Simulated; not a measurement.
Relaxed-ion elastic tensor of SnO$_{2}$ (rutile, P4_2/mnm) in GPa (Voigt order), PBEsol in a plane-wave PAW code; density 6.85 g/cm³, 12.17 Å³ per atom.

```
 229   161   143   0.0   0.0   0.0
 161   229   143   0.0   0.0   0.0
 143   143   404   0.0   0.0   0.0
 0.0   0.0   0.0  89.4   0.0   0.0
 0.0   0.0   0.0   0.0  89.4   0.0
 0.0   0.0   0.0   0.0   0.0   191
```

Is the crystal mechanically stable?

Yes: the smallest eigenvalue of C is 68.5 GPa.

Work out the Voigt, Reuss and Hill averages.

K_V = 195, K_R = 186, K_H = 191; G_V = 102, G_R = 74.8, G_H = 88.2 GPa.

Give Young's modulus, Poisson's ratio, Pugh's ratio and the universal anisotropy index.

E = 9KG/(3K + G) = 229 GPa; ν = 0.30; K/G = 2.16 (ductile by the Pugh limit of 1.75); A_U = 5G_V/G_R + K_V/K_R − 6 = 1.84.

Estimate the sound speeds and the Debye temperature.

v_l = √((K + 4G/3)/ρ) = 6710 m/s, v_t = √(G/ρ) = 3590 m/s, mean 4010 m/s; Θ = (h/k)(3n/4πV)^(1/3) v_m = 519 K.

How much does each axis shrink under pressure?

Linear compressibilities β_i = Σ_j S_ij (j = 1 to 3): x 2.2, y 2.2, z 0.89 per TPa.

The PBEsol relaxation kept the symmetry of its start. Scalar-relativistic: spin–orbit coupling is off unless named, which matters more the heavier the elements.

Potentials: the earlier of the program's two PAW sets. The files were generated under PBE; for other functionals the program regenerates the frozen cores, and for LDA and PBEsol the local potential too.
